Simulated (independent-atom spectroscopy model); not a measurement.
# La₃WCl₃O₆: X-ray fluorescence

Material: La₃WCl₃O₆, density 6.355 g/cm³ (from a DFT-relaxed cell). Calculated with the Sherman equation for a thick sample under monochromatic light: primary fluorescence only, ideal detector. Only a fixed set of main lines is modelled (Kα, Kβ; from Sc Lℓ, Lη, Lα, Lβ1-4,6,15, Lγ1-3; from Gd Mα and Mβ, which are rough), and Siegbahn partners within 80 eV are merged at their weighted mean. Lines under 1 keV or 0.3 % are left out.

Conditions: 22.163 keV photons, incidence 45°, take-off 45° from the surface.

| energy (keV) | assignment | relative intensity | depth (μm) |
| --- | --- | --- | --- |
| 1.773 | W Mα1,2 | 1.8 | 0.51 |
| 1.834 | W Mβ | 0.63 | 0.51 |
| 2.622 | Cl Kα1,2 | 1.1 | 0.84 |
| 4.121 | La Lℓ | 0.70 | 2.1 |
| 4.529 | La Lη | 0.37 | 2.6 |
| 4.649 | La Lα1,2 | 23.9 | 2.7 |
| 5.042 | La Lβ1 | 17.3 | 3.3 |
| 5.062 | La Lβ4 | 4.5 | 3.3 |
| 5.143 | La Lβ3 | 7.1 | 3.5 |
| 5.384 | La Lβ2,15 | 5.5 | 3.9 |
| 5.792 | La Lγ1 | 2.3 | 2.7 |
| 6.069 | La Lγ2,3 | 1.9 | 2.4 |
| 7.387 | W Lℓ | 3.5 | 3.5 |
| 8.391 | W Lα1,2 | 100.0 | 4.7 |
| 8.724 | W Lη | 2.0 | 5.2 |
| 9.525 | W Lβ4 | 13.7 | 6.4 |
| 9.612 | W Lβ6 | 1.5 | 6.5 |
| 9.672 | W Lβ1 | 95.0 | 6.6 |
| 9.819 | W Lβ3 | 18.4 | 6.8 |
| 9.960 | W Lβ2,15 | 26.2 | 7.0 |
| 11.285 | W Lγ1 | 20.6 | 7.6 |
| 11.646 | W Lγ2,3 | 9.1 | 7.4 |

The depth is the 1/e sampling depth of each line in this geometry.

No peak is listed for O: its lines are not excited, lie outside the range or fall under the cut.
